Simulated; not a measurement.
SiOs:
Space group P2₁3 (No. 198); a = b = c = 4.7428 Å, α = β = γ = 90.00°

```tsv
atom	site	symmetry	x	y	z
Si	4a	.3.	0.8367	0.8367	0.8367
Os	4a	.3.	0.1259	0.1259	0.1259
```

Relaxed with PBEsol.

Problem. Decompose the optical modes at the zone centre into irreducible representations, and say which are infrared and Raman allowed.

Solution. Point group 23: Γ_opt = 2A + 2E + 5T. Infrared: T. Raman: A, E, T.

Problem. Assign frequencies (DFPT, PBEsol (plane waves, PAW); without the LO–TO term).

Solution. A 120, E 128, T 155, T 209, T 302, E 304, T 332, A 442, T 474 cm⁻¹.

Space group P2_13. The workflow started from a Materials Project entry (that database holds measured and hypothetical structures alike); the Crystallography Open Database files this formula in space group No. 198, but the cells were not matched. Whether it is the stable phase at ambient conditions was not checked. The PBEsol relaxation kept the symmetry of its start; its stability against distortions is not shown here. No spin polarisation was allowed. Scalar-relativistic: spin–orbit coupling is off unless named, which matters more the heavier the elements.

Potentials: the later of the program's two PAW sets.
